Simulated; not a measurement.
Ca(BC)2 (space group I4/mcm)

```yaml
crystal:
  lattice:
    - [-2.67273, 2.67273, 3.69613]
    - [2.67273, -2.67273, 3.69613]
    - [2.67273, 2.67273, -3.69613]
  atoms:
    - { symbol: Ca, position: [0.75000, 0.75000, 0.00000] }
    - { symbol: Ca, position: [0.25000, 0.25000, 0.00000] }
    - { symbol: B, position: [0.36145, 0.86145, 0.22290] }
    - { symbol: B, position: [0.63855, 0.13855, 0.77710] }
    - { symbol: B, position: [0.86145, 0.63855, 0.50000] }
    - { symbol: B, position: [0.13855, 0.36145, 0.50000] }
    - { symbol: C, position: [0.65961, 0.84039, 0.50000] }
    - { symbol: C, position: [0.34039, 0.15961, 0.50000] }
    - { symbol: C, position: [0.84039, 0.34039, 0.18078] }
    - { symbol: C, position: [0.15961, 0.65961, 0.81922] }
```

This relaxed cell (volume V₀) is scaled evenly in all directions, its shape held. The atoms relax within the cell's symmetry.

Calculation: r2SCAN (plane waves to 500 eV, PAW, scalar-relativistic). k mesh 9×9×9 (Γ-centred), Fermi-Dirac smearing 0.05 eV. Energies are smeared free energies. Stress and pressure are positive under compression. With the shape held, the modulus is that of even scaling; a crystal free to change shape is softer. Ca(BC)2 was relaxed with its symmetry unable to fall. This structure of Ca(BC)2 comes from the Materials Project and wasn't matched to a measured cell, so whether it has been observed is unchecked. The zero of ΔE is the relaxed starting cell.

| V (Å³/atom) | ΔE (meV/atom) |
|---|---|
| 9.928 | 22.6 |
| 10.086 | 12.4 |
| 10.244 | 5.4 |
| 10.403 | 1.3 |
| 10.561 | 0.0 |
| 10.720 | 1.3 |
| 10.878 | withheld |
| 11.037 | 10.8 |
| 11.195 | 18.8 |

### Question
Fit a third-order Birch-Murnaghan form (E₀, V₀, B₀, B₀′ free) to the given rows and predict ΔE at V = 10.878.

### Answer
Least squares on the 8 given rows: ΔE = E₀ + (9V₀B₀/16)·y²·[2 + (B₀′ − 4)y], y = (V₀/V)^(2/3) − 1, with V₀ = 10.561 Å³/atom, B₀ = 173.3 GPa (160.2 GPa = 1 eV/Å³; the term in eV is multiplied by 1000), B₀′ = 3.73, E₀ = 0.00 meV/atom; root-mean-square residual 0.02 meV/atom. At 10.878 the fit gives 4.9 meV/atom; the calculation gives 4.9 meV/atom, the same to the digits shown. For the pressure the fit gives -4.9 GPa against the computed -4.9 GPa.

(Under strain, the slope of the energy per volume gives the stress and its curvature an elastic modulus.)
